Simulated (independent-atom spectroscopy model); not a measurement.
Model calculation of the specular X-ray reflectivity by Parratt recursion with Névot-Croce roughness and Henke factors; no beam divergence or background; θ is the grazing angle of incidence, not 2θ. Photon energy 10000 eV (λ = 1.2398 Å).

Q: A film of Pt lies on SrTiO₃ (density 5.12 g/cm³, roughness 0.12 nm). What thickness, density and surface roughness give this curve?

(θ (°), log₁₀ R): (0.070, -0.01), (0.090, -0.01), (0.110, -0.02), (0.130, -0.02), (0.150, -0.02), (0.170, -0.03), (0.190, -0.03), (0.210, -0.03), (0.230, -0.04), (0.250, -0.04), (0.270, -0.05), (0.290, -0.06), (0.310, -0.06), (0.330, -0.07), (0.350, -0.08), (0.370, -0.09), (0.390, -0.11), (0.410, -0.15), (0.430, -0.21), (0.450, -0.38), (0.470, -0.63), (0.490, -0.78), (0.510, -1.01), (0.530, -1.05), (0.550, -1.34), (0.570, -1.21), (0.590, -1.59), (0.610, -1.49), (0.630, -1.51), (0.650, -1.97), (0.670, -1.66), (0.690, -1.76), (0.710, -2.27), (0.730, -1.87), (0.750, -1.92), (0.770, -2.54), (0.790, -2.13), (0.810, -2.04), (0.830, -2.62), (0.850, -2.50), (0.870, -2.17), (0.890, -2.52), (0.910, -3.03), (0.930, -2.39), (0.950, -2.45), (0.970, -3.27), (0.990, -2.79), (1.010, -2.50), (1.030, -2.90), (1.050, -3.55)

A: The curve was made with thickness 45.1 nm, density 19.75 g/cm³ and roughness 0.53 nm. In a fit the fringe spacing fixes the thickness, the fringe contrast, and the critical angle where the film's is the higher one, the density, and the decay at high angle the roughness. Three successive clear minima on this grid, from 0.83° to 0.97°, give λ/(2Δsin θ) ≈ 51 nm without a refraction correction.
